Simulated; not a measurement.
Here is the system:

TlBr:
```xyz
2
Lattice="3.9965 0.0000 0.0000 0.0000 3.9965 0.0000 0.0000 0.0000 3.9965" Properties=species:S:1:pos:R:3 pbc="T T T"
Tl     1.9982     1.9982     1.9982
Br     0.0000     0.0000     0.0000
```

This is the r²SCAN-relaxed structure.

**Question.** All from DFT-r²SCAN with PAW potentials, unless another level is named. Estimate the Young's modulus.

**Answer.** 26.9 GPa.

**Question.** Give the elastic constants (relaxed ions, GPa).

**Answer.** C11 = 42.2, C12 = 15.8, C44 = 8.6.

Space group Pm-3m (CsCl type). The cell was relaxed with r²SCAN under the symmetry of its start. The volume moved by -35 % from the start of the relaxation. Scalar-relativistic: spin–orbit coupling is off unless named, which matters more the heavier the elements.

Potentials: the later of the program's two PAW sets.
